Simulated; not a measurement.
Phonons of a relaxed structure of Mo by density-functional perturbation theory (low response-accuracy setting, no LO–TO term) at Γ and zone-boundary points with q components 0 or ½ of the primitive reciprocal vectors. Method: r2SCAN (plane waves to 500 eV, PAW, scalar-relativistic). Γ-centred k-mesh 22×22×22, Fermi–Dirac smearing 0.05 eV. The values are rounded to 5 cm⁻¹; in metals and narrow-gap cells they move by 10 % and more with mesh and smearing.

```yaml
crystal:
  lattice:
    - [-1.57544, 1.57544, 1.57544]
    - [1.57544, -1.57544, 1.57544]
    - [1.57544, 1.57544, -1.57544]
  atoms:
    - { symbol: Mo, position: [0.00000, 0.00000, 0.00000] }
```

Space group Im-3m (No. 229), bcc (W type).

Problem. Is this structure dynamically stable at those wavevectors?

Solution. No instability shows at these points (nothing beyond 15i cm⁻¹, the threshold used here). Other wavevectors were not sampled, so this does not prove stability.

Problem. Give the phonon wavenumbers.

Solution. 
```tsv
q	wavenumbers (cm⁻¹; i marks imaginary)
Γ	0 (×3)
N (½, 0, 0)	125, 205, 270
H (½, ½, ½)	150 (×3)
```

No spin polarisation in the result.
